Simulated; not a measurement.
KBr in the NiAs-type structure, relaxed with r2SCAN, was run under altered settings. All numbers are computed, without spin polarisation but where a row says otherwise.

```xyz
4
Lattice="4.5593 0.0000 0.0000 -2.2796 3.9485 0.0000 0.0000 0.0000 8.0201" Properties=species:S:1:pos:R:3 pbc="T T T"
K     0.0000    0.0000    0.0000
K     0.0000    0.0000    4.0100
Br    0.0000    2.6323    2.0050
Br    2.2796    1.3162    6.0150
```

The base run's other keys:
```yaml
kpoints:
  mp_grid: { grid: [6, 6, 2] }
hamiltonian:
  xc: pbe
scf:
  occupations: { method: fixed }
  n_extra_bands: 5
```

It takes 7 iterations with 2877 plane waves at 420 eV and 14 k points, and leaves a mean stress of +0.68 GPa. The gap over this mesh is 4.353 eV. It ran on 4 threads of Arm Neoverse V2, on a shared host.

Outcomes, with energy and stress as changes against the base:
```csv
setting,outcome,ΔF (meV/atom),Δ mean stress (GPa),gap on the mesh (eV),iterations,wall time
magnetization.initial_magnetization: 0.5,refused,–,–,–,–,0.03 s
basis.ecutwfc: 600,converged,-0.4,0.00,4.353,7,1.2 s
scf.convergence.dr2_threshold: 1e-12,converged,0.0,0.00,4.353,9,1 s
basis.ecutrho_ratio: 8,converged,0.0,0.00,4.353,7,1 s
basis.ecutwfc: 300,"converged, warned",+15.6,+0.01,4.360,6,0.59 s
basis.ecutrho_ratio: 2,"converged, warned",-0.4,+0.02,4.354,6,1 s
basis.ecutwfc: -100,refused,–,–,–,–,0.03 s
basis.ecutwfc: 200,"converged, warned",+877,-0.08,4.494,6,0.41 s
basis.ecutwfc: 40,"converged, warned",+100151,-20.75,1.634,13,0.29 s
scf.occupations: methfessel_paxton 1.5,converged,+5.1,-0.09,4.347,6,0.83 s
scf.n_extra_bands: 5000,refused,–,–,–,–,0.03 s
scf.mixing.beta: 0.005,converged,0.0,0.00,4.353,12,1.1 s
hamiltonian.xc: b3pw,refused,–,–,–,–,0.01 s
hamiltonian.xc: hse6,refused,–,–,–,–,0.01 s
```
A dash marks a value that wasn't obtained or can't be compared. Stress is positive in compression. The base took 0.87 s.

- magnetization.initial_magnetization: 0.5. It is rejected at once. Error: inconsistent input (scf.occupations.method, magnetization): a σ = 0 step fill (method: fixed, or a smearing width below the step floor) with no hard lock on the total moment puts the same N_el/2 bands in each spin channel, which gives a total moment of zero, but the starting moments sum to +0.5000 μB […]
- basis.ecutwfc: 300. 1703 plane waves in place of 2877. The free energy moves by +15.6 meV an atom, the mean stress by +0.01 GPa and the gap on the mesh by +0.006 eV (to 4.360). The basis is too small: these are errors of the cutoff. Warned: cutoff below recommended.
- basis.ecutrho_ratio: 2. Energy, stress and gap stay within 1 meV an atom, 0.1 GPa and 0.005 eV of the base. The result hardly depends on this setting here. Warned: cutoff below recommended.
- basis.ecutwfc: -100. The input is refused before any iteration. Error: invalid value for `basis.ecutwfc`: must be finite and > 0; got -100 eV
- basis.ecutwfc: 200. 919 plane waves in place of 2877. The free energy moves by +877 meV an atom, the mean stress by -0.08 GPa and the gap on the mesh by +0.141 eV (to 4.494). The basis is too small: these are errors of the cutoff. Warned: cutoff below recommended.
- basis.ecutwfc: 40. 87 plane waves in place of 2877. The free energy moves by +100151 meV an atom, the mean stress by -20.75 GPa and the gap on the mesh by -2.719 eV (to 1.634). The basis is too small: these are errors of the cutoff. Warned: cutoff below recommended.
- scf.occupations: methfessel_paxton 1.5. The free energy moves by +5.1 meV an atom, the mean stress by -0.09 GPa and the gap on the mesh by -0.006 eV (to 4.347). The term −TS is +42 meV an atom, of a sign that arises since this scheme's broadening is partly negative. 
- scf.n_extra_bands: 5000. It is rejected at once. Error: inconsistent input (scf.n_extra_bands, basis.ecutwfc, kpoints): n_bands = 5016 exceeds the smallest per-k basis n_pw = 2796 (k-point 13, counted from 0 among those solved) — raise basis.ecutwfc or lower scf.n_extra_bands
- hamiltonian.xc: b3pw. It is rejected at once. Error: YAML parse error: line 14 column 7: hamiltonian.xc: unknown variant `b3pw`, expected one of […]
- hamiltonian.xc: hse6. It is rejected at once. Error: YAML parse error: line 14 column 7: hamiltonian.xc: unknown variant `hse6`, expected one of […]

Within 1 meV an atom, 0.1 GPa and 0.005 eV of the base stay: basis.ecutwfc: 600; scf.convergence.dr2_threshold: 1e-12; basis.ecutrho_ratio: 8; basis.ecutrho_ratio: 2; scf.mixing.beta: 0.005.

The runs are scalar-relativistic, without spin-orbit coupling.
